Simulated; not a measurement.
## Mg2Ge single point

The input, for the program (plane waves, PAW):

```yaml
crystal:
  lattice:
    - [0.0, 3.212019, 3.212019]
    - [3.212019, 0.0, 3.212019]
    - [3.212019, 3.212019, 0.0]
  atoms:
    - { symbol: Ge, position: [0.0, 0.0, 0.0] }
    - { symbol: Mg, position: [0.25, 0.25, 0.25] }
    - { symbol: Mg, position: [0.75, 0.75, 0.75] }
  symmetry: { tolerance: 0.0003 }
kpoints:
  mp_grid: { grid: [9, 9, 9], shift: [0, 0, 0] }
  band_path:
    path:
      - [0.0, 0.0, 0.0]
      - [0.5, 0.0, 0.5]
      - [0.625, 0.25, 0.625]
      - [0.375, 0.375, 0.75]
      - [0.0, 0.0, 0.0]
      - [0.5, 0.5, 0.5]
      - [0.5, 0.25, 0.75]
      - [0.5, 0.0, 0.5]
    npoints: 8
magnetization:
  spin_polarized: false
scf:
  occupations: { method: fermi_dirac }
  lower_state_search: "off"
  max_iter: 200
hamiltonian:
  pseudopotentials: { kind: paw }
  xc: r2scan
basis:
  ecutwfc: 500
  fft_grid_basis: typed
output:
  forces: true
  stress: true
  eigenvalues: true
  bader: true
  populations: true
  elf: true
  write_potential: true
  volumetric_format: npy
  dos:
    e_range: [-12, 8]
    de: 0.05
    projected: { site_lists: { Ge: [Ge], Mg: [Mg] } }
checkpoint:
  read: saved_state
```

The run starts from an earlier solution of this cell. 

Output (shortened):

```
Free energy (F): -8156.7666 eV
Harris-Foulkes:  -8156.7666 eV  (|F-HF|=2.33e-8)
Internal energy: -8156.7647 eV  (E = F + TS)
E sigma→0 (E₀):  -8156.7656 eV
Entropy (-TS):   -0.0019 eV (-0.619 meV/atom)
Fermi energy:    6.8883 eV
--- Stress (GPa, compression-positive) ---
       -1.4168       0.0000       0.0000
        0.0000      -1.4168       0.0000
        0.0000       0.0000      -1.4168
  P = ⅓ Tr σ = -1.4168 GPa (-14.168 kbar)
--- Löwdin populations: 3 sites ---
  site symbol       q [e]
     0     Ge     16.4110
     1     Mg      8.6440
     2     Mg      8.6440
  spilling = 0.0089 (of n_electrons = 34.0000)
--- Bader charges: 3 sites ---
  site symbol  charge [e]  shift [e]
     0     Ge     -3.0930     0.0002
     1     Mg      1.5465     0.0001
     2     Mg      1.5465     0.0001
```

Absolute energies hang on the potentials; compare differences alone.

Origin: a known structure type with other elements, at an estimated volume, so it need not be a known compound.

Cost: the run behind this (3 atoms in its input) took 37 s of wall time on one thread (processor not recorded). The program was a development build.
